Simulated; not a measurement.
## SCF questions for Mn$_{4}$Pt$_{3}$RhN

The cell (9 atoms) is Mn$_{4}$Pt$_{3}$RhN as an unrelaxed stack of two materials.

```yaml
crystal:
  lattice:
    - [3.84735, -0.01884, -0.01508]
    - [-0.01884, 3.84745, 0.00572]
    - [-0.03349, 0.01270, 8.58252]
  atoms:
    - { symbol: Mn, position: [0.00774, 0.97940, 0.12290] }
    - { symbol: Pt, position: [0.49943, 0.52827, 0.12192] }
    - { symbol: Pt, position: [0.40554, 0.97715, 0.31470] }
    - { symbol: Pt, position: [0.94648, 0.46121, 0.32910] }
    - { symbol: Rh, position: [0.35364, 0.94510, 0.60664] }
    - { symbol: Mn, position: [0.43244, 0.45262, 0.83737] }
    - { symbol: Mn, position: [0.95187, 0.88598, 0.82846] }
    - { symbol: Mn, position: [0.01110, 0.46475, 0.57296] }
    - { symbol: N, position: [0.95011, 0.42491, 0.84179] }
```

Site labels below count the atoms in this order, from 1.

These are results of DFT, PBE+U, PAW, plane waves, scalar-relativistic in a development build ahead of 0.2.0, not measurements.

```json
{
  "Hubbard term (Dudarev form)": "U − J = 3.9 eV on Mn d, on Löwdin-orthonormalised all-electron atomic orbitals",
  "Plane-wave cutoff": "420 eV",
  "k-point mesh": "5×5×2 (Γ-centred)",
  "Occupations": "Fermi–Dirac smearing, 0.02 eV",
  "Spin": "collinear, starting moments Mn1 4.50, Rh5 1.00, Mn6 4.50, Mn7 4.50, Mn8 4.50 μB"
}
```

The total moment includes the space between the atomic spheres.

The starting density is a sum of atomic densities. β is the mixing step of the charge; the magnetisation has a step of its own, which the program sets unless it is named.

A static U favours moments and orbital order; the result depends on U and need not be the measured state. Only one magnetic start was run, with no search, so the state need not be the lowest.

Default run: converged in 17 iterations, ferromagnetic, site moments Mn1 3.91, Rh5 0.36, Mn6 3.28, Mn7 3.18, Mn8 3.61 μB, total 17.00 μB per cell, no gap on the k-mesh. The search for lower states is off, and runs that name a mixer don't switch to direct minimisation.

(1) What happens with linear mixing, β 0.2, no preconditioner (limit 80 iterations)?

(2) What happens with linear mixing, β 0.05, no preconditioner (limit 80 iterations)?

Results:

(1) Cut off at the time limit after 28 iterations. The run falls into a cycle of 2 steps and the residual stays around 1e+04 eV: the energy estimate swings by 380 eV, as each step overshoots and the next one undoes it.

(2) Not converged after 80 iterations. The residual is still falling at the end, but too slowly: by 6.4 decades in 80 iterations (from 5.0e+02 to 1.8e-04 eV); the run has run out of iterations.

Cost: 3 timed runs behind this (inputs of 9 atoms; 2 unconverged or failed) lasted 83 s to 12 min of wall time each, on 2 threads of Arm Neoverse V2. Launch command: `dft run input.yaml --threads 2 --pin off --max-ram 5120MiB --backend cpu --events-out ev --progress --plain --runs-dir out`. The hosts were shared with other jobs.
